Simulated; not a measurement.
Zr2NS2:
```
CELL_PARAMETERS angstrom
      3.43580     0.00000     0.00000
     -1.71790     2.97549     0.00000
      0.00000     0.00000    38.00000
ATOMIC_POSITIONS crystal
  S  0.33333 0.66667 0.42512
  Zr 0.66667 0.33333 0.46600
  N  0.00000 0.00000 0.50000
  Zr 0.33333 0.66667 0.53400
  S  0.66667 0.33333 0.57488
```
The layer is periodic in x and y and isolated along z.

Relaxed with r²SCAN+D4. Special points in fractions of this cell's reciprocal vectors: Γ (0.000, 0.000, 0.000); M (0.500, 0.000, 0.000); K (0.333, 0.333, 0.000).

**Question.** List the band energies nearest the Fermi level at these points for the unnamed program at the r²SCAN+D4 level (PAW).

**Answer.** In eV from the Fermi level; about four levels below and three above (degenerate sets whole), none deeper than 8.9 eV; points with the same levels are listed once.

| k | below | above |
|---|---|---|
| Γ | -2.15 -2.15 -2.15 -0.99 -0.99 | 0.50 0.50 1.03 |
| M | -2.42 -2.41 -1.89 -1.02 | 1.66 3.18 3.20 |
| K | -3.18 -3.18 -3.00 -3.00 | 1.44 1.44 1.95 |

Space group P-3m1 (M2XT2 MXene (fcc sites)-type). The layer was typed in or built on a layer type; whether it exists free-standing was not checked. The r²SCAN+D4 relaxation kept the symmetry of its start; whether a distortion lowers the energy is not shown. The workflow began spin-polarised and lost its moments. Spin–orbit coupling is left out wherever it is not named.

Potentials: the later of the program's two PAW sets.
